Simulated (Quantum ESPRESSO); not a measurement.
## Electric field gradients in Sr(SbO₃)₂

```yaml
crystal:
  lattice:
    - [5.29166, 0.00000, 0.00000]
    - [-2.64583, 4.58271, 0.00000]
    - [0.00000, 0.00000, 5.38664]
  atoms:
    - { symbol: Sr, position: [0.00000, 0.00000, 0.00000] }
    - { symbol: Sb, position: [0.33333, 0.66667, 0.50000] }
    - { symbol: Sb, position: [0.66667, 0.33333, 0.50000] }
    - { symbol: O, position: [0.37717, 0.37717, 0.70544] }
    - { symbol: O, position: [0.62283, 0.62283, 0.29456] }
    - { symbol: O, position: [0.62283, 0.00000, 0.70544] }
    - { symbol: O, position: [0.37717, 0.00000, 0.29456] }
    - { symbol: O, position: [0.00000, 0.62283, 0.70544] }
    - { symbol: O, position: [0.00000, 0.37717, 0.29456] }
```
Geometry: a computed entry of the Materials Project; it was not checked against measured cells. It is Sr(SbO3)2 in P-31m; whether this form has been observed was not checked. Stability against distortions was not tested. Forces on the atoms reach 0.36 eV/Å at this level.

Computed: field gradients by the PAW reconstruction of the field gradient on a scalar-relativistic PBE ground state (a modified build of Quantum ESPRESSO, JTH datasets), 22.5 Ha, k-mesh 5×5×4 through Γ.

| site | site symmetry | Vzz (10²¹ V/m²) | η_Q | ∣C_Q∣ (MHz) |
|---|---|---|---|---|
| Sr (atom 1) | -3m | -3.51 | 0.00 | 25.9 (⁸⁷Sr) |
| Sb (atoms 2, 3) | 32 | 4.32 | 0.00 | 56.8 (¹²¹Sb) |
| O (atoms 4, 5, 6, 7, 8, 9) | m | -8.85 | 0.90 | 5.48 (¹⁷O) |

Quadrupole moments taken as inputs (sizes, barn, from the tables of PySCF and pymatgen): ⁸⁷Sr 0.305, ¹²¹Sb 0.543, ¹⁷O 0.0256.

Convention: |Vzz| is the largest principal value, η_Q = (Vxx − Vyy)/Vzz, |C_Q| = |eQVzz/h|. Cores are frozen. Against all-electron runs on small test molecules, this scheme's |Vzz| missed by −2 to +6 % on O. Sr, Sb had no test against all-electron runs. Spin–orbit coupling is left out, a limit on Sb. Where η passes 0.9 the sign of Vzz means little.
